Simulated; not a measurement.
**Settings compared: Ru3N**

The command:

```bash
dft run input.yaml --threads 1 --pin off --max-ram 2560MiB --backend cpu --events-out ev --progress --plain --runs-dir out
```

input.yaml:

```yaml
crystal:
  lattice:
    - [4.93776944, 0.0, 0.0]
    - [-2.46888472, 4.27623712, 0.0]
    - [0.0, 0.0, 4.61408523]
  atoms:
    - { symbol: Ru, position: [0.0, 0.3333, 0.25] }
    - { symbol: Ru, position: [0.6667, 0.6667, 0.25] }
    - { symbol: Ru, position: [0.3333, 0.0, 0.25] }
    - { symbol: Ru, position: [0.6667, 0.0, 0.75] }
    - { symbol: Ru, position: [0.3333, 0.3333, 0.75] }
    - { symbol: Ru, position: [0.0, 0.6667, 0.75] }
    - { symbol: "N", position: [0.0, 0.0, 0.0] }
    - { symbol: "N", position: [0.3333, 0.6667, 0.5] }
  symmetry: { tolerance: 0.0003 }
kpoints:
  mp_grid: { grid: [4, 4, 4], shift: [0, 0, 0] }
magnetization:
  spin_polarized: false
scf:
  occupations: { method: fermi_dirac, width: 0.0348 }
hamiltonian:
  pseudopotentials: { kind: paw }
  xc: r2scan
basis:
  ecutwfc: 500
output:
  forces: true
  stress: true
  eigenvalues: true
```

Origin of the cell: a known structure type with other elements, at an estimated volume, so it need not be a known compound.

Output of this run (shortened):

```
Warning: the atoms were moved onto the symmetric positions of the space group found under crystal.symmetry.tolerance 3.0e-4 (fractional; no operation is sought that the atoms, as they stand i […]
Pseudopotentials: kind: paw
Pseudopotential: Ru, paw, valence charge 16, recommended cutoff 500 eV (meta_gga), Ru.paw
Pseudopotential: N, paw, valence charge 5, recommended cutoff 500 eV (meta_gga), N.paw
Functional definition: r2SCAN
  exchange = r2scan_x(k0 = k0, k1 = k1, a1 = a1)
  correlation = r2scan_c
Crystal: 8 atoms, lattice volume = 97.427 Å³
Basis set: ecut = 500 eV, 2459 PW (Γ), exchange–correlation on 160×160×144 points (64 copies of the dense FFT grid, shifted against one another)
Bands: 64, of which v1, the nominal top of the filled ones, is band 53 counted from 1 (52 counted from 0)
Symmetry: 12 space group operations
[… 8 lines left out …]
Initial density: superposition of atomic densities (neutral atoms: chi_scale 0, normalization atom), corrected by the library's trained network
Functional: x = r2scan, c = r2scan; τ floored in thin density (d = 2e-4 eV/Å³)
SCF iter   1: F=—  HF=-36110.526043 eV  Δρ=1.21e-2  dr2=4.03e-2  dr2_τ=2.29e-1
SCF iter   2: F=—  HF=-36110.672762 eV  Δρ=7.49e-3  dr2=1.59e-2  dr2_τ=1.53e-3  defer=17
SCF iter   3: F=—  HF=-36110.684772 eV  Δρ=2.36e-3  dr2=3.98e-3  dr2_τ=8.19e-4  defer=17
SCF iter   4: F=—  HF=-36110.685701 eV  Δρ=4.99e-4  dr2=3.08e-4  dr2_τ=3.19e-5  defer=17
SCF iter   5: F=—  HF=-36110.685896 eV  Δρ=1.82e-4  dr2=4.57e-5  dr2_τ=1.18e-6  defer=17
SCF iter   6: F=—  HF=-36110.685921 eV  Δρ=6.25e-5  dr2=3.77e-6  dr2_τ=2.60e-7  defer=17
SCF iter   7: F=—  HF=-36110.685923 eV  Δρ=1.89e-5  dr2=2.44e-7  dr2_τ=1.69e-8  defer=17
SCF iter   8: F=-36110.685924 eV  HF=-36110.685924 eV  Δρ=4.35e-6  dr2=1.14e-8  dr2_τ=9.95e-10
SCF 1 converged in 8 iterations: F = -36110.685924 eV  dr2 = 1.14e-8
SCF converged after 8 iterations
Free energy (F): -36110.685924 eV
Harris-Foulkes:  -36110.685924 eV  (|F-HF|=2.19e-8)
Internal energy: -36110.625710 eV  (E = F + TS)
E sigma→0 (E₀):  -36110.655817 eV
Entropy (-TS):   -0.060214 eV (-7.527 meV/atom)
Fermi energy:    21.237225 eV
--- Per-component energies (eV) ---
  E_band       = -538.791958
  E_kinetic    = 3348.541863
  E_local      = -8495.689754  (includes V_loc(G=0)·N_el)
  E_nonlocal   = 2159.353863
  E_hartree    = 2752.040998
  E_xc         = -1219.913651
  E_vxc        = -1762.214655  (∫ρ·V_xc dr)
  E_paw        = -21134.639607  (= ΣΔE_a)
  E_vpaw       = -1414.097601  (= ΣTr[D̂ρ^β])
  E_aug_tail   = 0.000586  (compensation charges beyond the density's cutoff)
  E_vtau       = 121.231672  (kinetic-family band-sum trace: ∫τ·v_τ [+ j·A + Jᵃ·Aᵃ] dr)
  E_ewald      = -13518.395145
  E_core_change = -1.924863  (= ΣΔE_core)
  E_smearing   = -0.060214  (= −TS)
  Σ components = -36110.685924   (vs F -36110.685924, Δ=0.00e0)
--- Forces (eV/Å), atoms counted from 1 ---
  atom   1  Ru    -1.051846    -0.000000     0.000000
[… 2 lines left out …]
  atom   4  Ru    -0.525923     0.910925    -0.000000
  atom   5  Ru     1.051846     0.000000     0.000000
  atom   6  Ru    -0.525923    -0.910925    -0.000000
  atom   7  N     -0.000000    -0.000000    -0.000000
  atom   8  N      0.000000     0.000000     0.000000
  max |Σ_I F_I| component: 3.38e-16 eV/Å
--- Stress (GPa, compression-positive) ---
       -4.978706       0.000000       0.000000
       -0.000000      -4.978706      -0.000000
        0.000000      -0.000000       3.491038
  P = ⅓ Tr σ = -2.1555 GPa (-21.555 kbar)
```

The same input was run again with these changes:

1. `hamiltonian.hubbard` default → { sites: [{ species: Ru, l: d, u_eff: 1.0 }], double_counting: amf }; `kpoints.mp_grid.grid` [4, 4, 4] → [3, 3, 3]
2. `scf.convergence.dr2_threshold` default → 1.0e-11; `scf.lower_state_search` default → standard
3. `basis.ecutrho_ratio` default → 6; `scf.algorithm` default → density_mixing; `scf.mixing.preconditioner` default → none
4. `basis.ecutwfc` 500 → "20 eV"; `scf.max_iter` default → 100

```tsv
run	end	SCF iterations	P (GPa)	max force component (eV/Å)	moment (μB)	ΔE(σ→0) (meV/atom)
base	converged	8	-2.16	1.052	–	0
1	converged	9	-2.41	0.986	–	–
2	converged	11	-2.16	1.052	–	0.00
3	converged	8	-2.16	1.052	–	0.00
4	input refused	0	–	–	–	–
```

Energies are compared only where functional, datasets, charge and starting cell are the same.

Not properties of the system: run 1 (too coarse or loose: `kpoints.mp_grid.grid` = [3, 3, 3]).

Caveats of the base run: no moments, though an odd count or open d shells may carry them; the k mesh is coarse if the cell is a metal.

Time of the base run: 13 s on 1 thread of Arm Neoverse V2 (shared host), peak memory 0.56 GiB, from the program's own first density.
